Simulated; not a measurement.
Input file for the program:

Input:
```yaml
crystal:
  lattice:
    - [0.0, 2.7656200661, 2.7656200661]
    - [2.7656200661, 0.0, 2.7656200661]
    - [2.7656200661, 2.7656200661, 0.0]
  atoms:
    - { symbol: Ba, position: [0.0, 0.0, 0.0] }
    - { symbol: O, position: [0.5, 0.5, 0.5] }
kpoints:
  mp_grid: { grid: [6, 6, 6] }
hamiltonian:
  xc: hse06
  pseudopotentials: { kind: paw }
scf:
  occupations: { method: fixed }
checkpoint: { read: static.run }
output: { bader: true, populations: true }
```

Output (shortened):

```
WARN checkpoint.read: basis.xc_grid differs: saved 2, current 1 (points along each axis for each point of the dense box …
WARN checkpoint.read: where the exact-exchange loop starts from the saved orbitals it accepts no state on its first cycle, because this run solves another …
Pseudopotential: Ba, paw, valence charge 10
Pseudopotential: O, paw, valence charge 6
Functional definition: HSE06
davidson cushion auto → on  (no smearing: the cushion is to keep the highest requested band from converging to the state above it …
Crystal: 2 atoms, lattice volume = 42.307 Å³
Basis set: ecut = 420 eV, 869 PW (Γ)
Bands: 12, of which v1, the nominal top of the filled ones, is band 8 counted from 1 (7 counted from 0)
Symmetry: 48 space group operations
Space group: Fm-3m (ITA 225), of the structure as read, at distance tolerance 3.5e-5 Å
k-points: 16 of 216
Exchange kernel: α = 0.2500, screened, ω = 0.2079 Å⁻¹, Wigner–Seitz truncation, v(0) = 1046.5206 eV·Å³, q-mesh 6×6×6, nearest image of the exchange supercell L …
Frozen-core exchange: fock
iter 1 solved again at ethr=1.67e-9 eV; its pass at ethr=1.00e-1 eV (dr2=2.67e-7 eV) is discarded
SCF iter   1: F=—  HF=-6524.112780 eV  |F-HF|=—  |Δ(HF+E_count)|=         —  Δρ=3.10e-5  dr2=6.55e-7  ethr=1.67e-9  ⟨swp⟩=4.6  Hψ=923  notcnv=0
preconditioner: auto → none
SCF iter   2: F=—  HF=-6524.112780 eV  |F-HF|=—  |Δ(HF+E_count)|=   5.76e-8  Δρ=3.55e-5  dr2=4.77e-7  ethr=1.67e-9  ⟨swp⟩=3.9  Hψ=623  notcnv=0
iter 3 solved again at ethr=3.58e-11 eV; its pass at ethr=1.67e-9 eV (dr2=5.73e-9 eV) is discarded
SCF iter   3: F=—  HF=-6524.112780 eV  |F-HF|=—  |Δ(HF+E_count)|=   1.02e-7  Δρ=4.95e-6  dr2=6.48e-7  ethr=3.58e-11  ⟨swp⟩=4.2  Hψ=1099  notcnv=0
SCF iter   4: F=—  HF=-6524.112788 eV  |F-HF|=—  |Δ(HF+E_count)|=   7.95e-6  Δρ=3.30e-5  dr2=5.82e-7  ethr=3.58e-11  ⟨swp⟩=6.7  Hψ=993  notcnv=0  defer=1
SCF iter   5: F=-6524.112787 eV  HF=-6524.112787 eV  |F-HF|=2.00e-11  |Δ(HF+E_count)|=   1.59e-7  Δρ=1.27e-6  dr2=5.12e-9  ethr=3.58e-11  ⟨swp⟩=6.5  Hψ=944  notcnv=0  defer=1
SCF 1 converged in 5 iterations: F = -6524.112787 eV  dr2 = 5.12e-9
hybrid outer 1: dexx = +1.255e-9 eV, tail = 8.70e-9 eV
Crystal: 2 atoms, lattice volume = 42.307 Å³
Exchange kernel: α = 0.2500, screened, ω = 0.2079 Å⁻¹, Wigner–Seitz truncation, v(0) = 1046.5206 eV·Å³, q-mesh 6×6×6, nearest image of the exchange supercell L …
Frozen-core exchange: fock
SCF iter   1: F=—  HF=-6524.112787 eV  |F-HF|=—  |Δ(HF+E_count)|=         —  Δρ=2.82e-6  dr2=3.53e-9  ethr=6.25e-9  ⟨swp⟩=2.0  Hψ=448  notcnv=0
preconditioner: auto → none
iter 2 solved again at ethr=1.00e-12 eV; its pass at ethr=2.12e-11 eV (dr2=9.69e-11 eV) is discarded
SCF iter   2: F=-6524.112787 eV  HF=-6524.112787 eV  |F-HF|=4.55e-12  |Δ(HF+E_count)|=  8.39e-10  Δρ=7.35e-7  dr2=1.63e-10  ethr=1.00e-12  ⟨swp⟩=4.5  Hψ=1168  notcnv=0
SCF 2 converged in 2 iterations: F = -6524.112787 eV  dr2 = 1.63e-10
hybrid outer 2: dexx = +3.219e-10 eV, tail = 4.73e-10 eV, Δε = 9.04e-5 eV (about 2.41e-5 eV left of the loop's levels)
hybrid SCF converged: 2 outer / 7 inner (+0 warm-up), last move |dexx| = 3.22e-10 eV, tail = 4.73e-10 eV
Stability not checked (fock_operator)
Free energy (F): -6524.112787 eV
Frozen-core exchange: fock
Harris-Foulkes:  -6524.112787 eV  (|F-HF|=4.55e-12)
Internal energy: -6524.112787 eV  (E = F + TS)
E sigma→0 (E₀):  -6524.112787 eV
Fermi energy:    7.698522 eV
--- Per-component energies (eV) ---
  E_band       = -38.031889
  E_kinetic    = 346.158086
  E_local      = -560.576425  (includes V_loc(G=0)·N_el)
  E_nonlocal   = 103.477184
  E_hartree    = 201.050424
  E_xc         = -196.178647
  E_vxc        = -186.250408  (∫ρ·V_xc dr)
  E_exx        = -38.290672  (= α·E_x^exact, valence–valence)
  E_paw        = -5397.722193  (= ΣΔE_a)
  E_vpaw       = -66.362021  (= ΣTr[D̂ρ^β])
  E_aug_tail   = 0.002356  (compensation charges beyond the density's cutoff)
  E_ewald      = -981.858013
  E_core_change = -0.174887  (= ΣΔE_core)
  E_smearing   =  0.000000  (= −TS)
  E_closure    =  0.000000  (closes the sum)
  Σ components = -6524.112787   (vs F -6524.112787, Δ=-9.09e-13)
  [band-id]    e_kinetic+e_local+e_nonlocal+2·e_hartree+e_vxc+2·e_exx+e_vpaw+e_augmentation_tail = -38.031724   (vs E_band -38.031889, Δ=1.65e-4)
--- Band table (eV; the first three rows and the last of 16) ---
  k-point 0: bands = ["-19.6179", "-8.8351", "-3.0308", "-3.0308", "-3.0308", "7.1891", "7.1891", "7.1891", "12.6492", "13.8628"]
  k-point 1: bands = ["-19.5468", "-9.0126", "-3.1092", "-3.0595", "-3.0595", "6.6957", "6.8752", "6.8752", "13.4655", "13.8569"]
  k-point 2: bands = ["-19.3986", "-9.3726", "-3.2548", "-3.1154", "-3.1154", "5.9335", "6.3286", "6.3286", "13.6861", "15.6070"]
  k-point 15: bands = ["-19.2411", "-9.1854", "-4.4287", "-3.9408", "-3.2600", "6.5058", "7.4178", "7.5676", "12.2881", "15.2581"]
  guard bands above this table: 2 of the run's 12 bands. The solve was not asked for them (output.publish_guard_bands: true or output.eigenvalues …
--- Löwdin populations: 2 sites ---
  site symbol       q [e]
     0     Ba      8.2821
     1      O      7.3884
  spilling = 0.020597 (of n_electrons = 16.000000)
--- Bader charges: 2 sites ---
  site symbol  charge [e]  shift [e]
     0     Ba      1.5033     0.0000
     1      O     -1.5033     0.0000
  shift: an alarm, by how much a part of what the PAW files miss would move the charge. Where it is large, compare
  with a run on PAW files of another source; a small one proves nothing
  estimated error of the sums over rays = 1.8e-4 e
```

Cost: very roughly 30 core-seconds on shared cores.

The HSE06 relaxation kept the symmetry of its start. Spin–orbit coupling is left out wherever it is not named.

Potentials: the later of the program's two PAW sets.

The program is a plane-wave DFT code.
